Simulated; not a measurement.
## Settings compared: MgCdRe6H2

Launch command:

```bash
dft run input.yaml --threads 1 --pin off --max-ram 2560MiB --backend cpu --events-out ev --progress --plain --runs-dir out
```

Input:

```yaml
crystal:
  lattice:
    - [2.672966, 4.629709, 0.0]
    - [-2.672966, 4.629709, 0.0]
    - [0.0, -3.086473, 5.834609]
  atoms:
    - { symbol: Cd, position: [0.0, 0.0, 0.0] }
    - { symbol: Mg, position: [0.5, 0.5, 0.5] }
    - { symbol: H, position: [0.2435, 0.2435, 0.7305] }
    - { symbol: H, position: [0.7565, 0.7565, 0.2695] }
    - { symbol: Re, position: [0.7618, 0.7662, 0.8367] }
    - { symbol: Re, position: [0.3087, 0.7618, 0.8367] }
    - { symbol: Re, position: [0.7662, 0.3087, 0.8367] }
    - { symbol: Re, position: [0.2382, 0.2338, 0.1633] }
    - { symbol: Re, position: [0.6913, 0.2382, 0.1633] }
    - { symbol: Re, position: [0.2338, 0.6913, 0.1633] }
  symmetry: { tolerance: 0.0003 }
kpoints:
  mp_grid: { grid: [4, 4, 4], shift: [0, 0, 0] }
magnetization:
  spin_polarized: false
scf:
  occupations: { method: gaussian, width: 0.1337 }
hamiltonian:
  pseudopotentials: { kind: paw }
  xc: pbesol
basis:
  ecutwfc: 420
output:
  forces: true
  stress: true
  eigenvalues: true
```

Origin of the cell: a known structure type with other elements, at an estimated volume, so it need not be a known compound.

Output of this run (shortened):

```
Warning: crystal.lattice misses the space group found at crystal.symmetry.tolerance 3.0e-4 in a digit that the deck types, which is why this is a warning: making the lattice exact moves one o […]
Pseudopotentials: kind: paw
Pseudopotential: Cd, paw, valence charge 20, recommended cutoff 420 eV (normal), Cd.paw
Pseudopotential: Mg, paw, valence charge 10, recommended cutoff 420 eV (normal), Mg.paw
Pseudopotential: H, paw, valence charge 1, recommended cutoff 420 eV (normal), H.paw
Pseudopotential: Re, paw, valence charge 15, recommended cutoff 420 eV (normal), Re.paw
Functional definition: PBEsol
  exchange = pbesol_x
  correlation = pbesol_c
Crystal: 10 atoms, lattice volume = 144.407 Å³
Basis set: ecut = 420 eV, 2797 PW (Γ), exchange–correlation on 72×72×90 points (8 copies of the dense FFT grid, shifted against one another)
Bands: 74, of which v1, the nominal top of the filled ones, is band 61 counted from 1 (60 counted from 0)
Symmetry: 6 space group operations
Space group: R-3 (ITA 148), of the structure as read, at distance tolerance 1.6e-3 Å
[… 12 lines left out …]
Initial density: superposition of atomic densities (neutral atoms: chi_scale 0, normalization atom), corrected by the library's trained network
Functional: x = pbesol(κ = 0.804, μ = 0.123457), c = pbesol(β = 0.046)
SCF iter   1: F=—  HF=-74492.929339 eV  Δρ=1.82e-2  dr2=3.56e-1
SCF iter   2: F=—  HF=-74492.984367 eV  Δρ=8.51e-3  dr2=2.40e-1  defer=49
SCF iter   3: F=—  HF=-74492.927233 eV  Δρ=3.34e-3  dr2=2.76e-2  defer=49
SCF iter   4: F=—  HF=-74492.920241 eV  Δρ=7.75e-4  dr2=1.06e-3  defer=49
SCF iter   5: F=—  HF=-74492.920002 eV  Δρ=1.99e-4  dr2=6.20e-5  defer=49
SCF iter   6: F=—  HF=-74492.920033 eV  Δρ=5.74e-5  dr2=7.24e-6  defer=44
SCF iter   7: F=—  HF=-74492.920032 eV  Δρ=1.91e-5  dr2=7.68e-7  defer=44
SCF iter   8: F=-74492.920032 eV  HF=-74492.920032 eV  Δρ=6.92e-6  dr2=6.18e-8
SCF 1 converged in 8 iterations: F = -74492.920032 eV  dr2 = 6.18e-8
SCF converged after 8 iterations
Free energy (F): -74492.920032 eV
Harris-Foulkes:  -74492.920032 eV  (|F-HF|=2.84e-8)
Internal energy: -74492.858055 eV  (E = F + TS)
E sigma→0 (E₀):  -74492.889044 eV
Entropy (-TS):   -0.061977 eV (-6.198 meV/atom)
Fermi energy:    17.305508 eV
--- Per-component energies (eV) ---
  E_band       = -1718.751426
  E_kinetic    = 3981.064403
  E_local      = -17458.233794  (includes V_loc(G=0)·N_el)
  E_nonlocal   = 482.906295
  E_hartree    = 7438.906854
  E_xc         = -2653.939795
  E_vxc        = -2138.003802  (∫ρ·V_xc dr)
  E_paw        = -55502.142049  (= ΣΔE_a)
  E_vpaw       = -1464.312807  (= ΣTr[D̂ρ^β])
  E_aug_tail   = -0.001950  (compensation charges beyond the density's cutoff)
  E_ewald      = -10783.218411
  E_core_change = 1.800391  (= ΣΔE_core)
  E_smearing   = -0.061977  (= −TS)
  Σ components = -74492.920032   (vs F -74492.920032, Δ=0.00e0)
--- Forces (eV/Å), atoms counted from 1 ---
  atom   1  Cd     0.000000     0.000000     0.000000
  atom   2  Mg    -0.000000     0.000000     0.000000
[… 3 lines left out …]
  atom   6  Re    16.669421     9.375648   -12.039159
  atom   7  Re   -16.454260     9.748318   -12.039159
  atom   8  Re     0.215161    19.123965    12.039159
  atom   9  Re   -16.669421    -9.375648    12.039159
  atom  10  Re    16.454260    -9.748318    12.039159
  max |Σ_I F_I| component: 7.11e-15 eV/Å
--- Stress (GPa, compression-positive) ---
      143.308305       0.000000       0.000000
       -0.000000     143.308305       0.000001
        0.000000       0.000001     109.800865
  P = ⅓ Tr σ = 132.1392 GPa (1321.392 kbar)
```

The same input was run again with these changes:

1. `total_charge` default → -1
2. `magnetization` { spin_polarized: false } → { spin_polarized: true } (starts: random); `scf.occupations.method` gaussian → tetrahedron; `scf.occupations.width` 0.1337 → default; typed moments: Cd1 -1, Mg2 1, H3 0.5, H4 -4, Re5 2, Re6 -0.5, Re7 0.5, Re8 -0.5, Re9 1, Re10 -2
3. `scf.n_extra_bands` default → 8
4. `scf.mixing` default → { algorithm: anderson, beta: 1.0, ndim: 1, preconditioner: none }; `scf.max_iter` default → 60

```json
{"run": "base", "end": "converged", "SCF iterations": "8", "P (GPa)": "132.14", "max force component (eV/Å)": "19.124", "moment (μB)": "–", "ΔE(σ→0) (meV/atom)": "0"}
{"run": "1", "end": "converged", "SCF iterations": "9", "P (GPa)": "–", "max force component (eV/Å)": "19.021", "moment (μB)": "–", "ΔE(σ→0) (meV/atom)": "–"}
{"run": "2", "end": "converged", "SCF iterations": "19", "P (GPa)": "132.00", "max force component (eV/Å)": "19.128", "moment (μB)": "0.00", "ΔE(σ→0) (meV/atom)": "0.13"}
{"run": "3", "end": "converged", "SCF iterations": "8", "P (GPa)": "132.14", "max force component (eV/Å)": "19.124", "moment (μB)": "–", "ΔE(σ→0) (meV/atom)": "0.00"}
{"run": "4", "end": "cut by time", "SCF iterations": "44", "P (GPa)": "–", "max force component (eV/Å)": "–", "moment (μB)": "–", "ΔE(σ→0) (meV/atom)": "–"}
```

Energies are compared only where functional, datasets, charge and starting cell are the same.

Caveats of the base run: no moments, though an odd count or open d shells may carry them; no spin-orbit coupling, though heavy elements are present; the given cell is far from equilibrium, with atoms too close or a volume far off; the k mesh is coarse if the cell is a metal.

Run 1: charged cell with a uniform background, whose pressure depends on convention.
Run 2: a starting moment was lost; forces and stress under tetrahedra may miss the slope of the energy.

The base run ran for 10 s on 1 thread of Arm Neoverse V1 (shared host), peak memory 0.46 GiB, from the program's own first density.
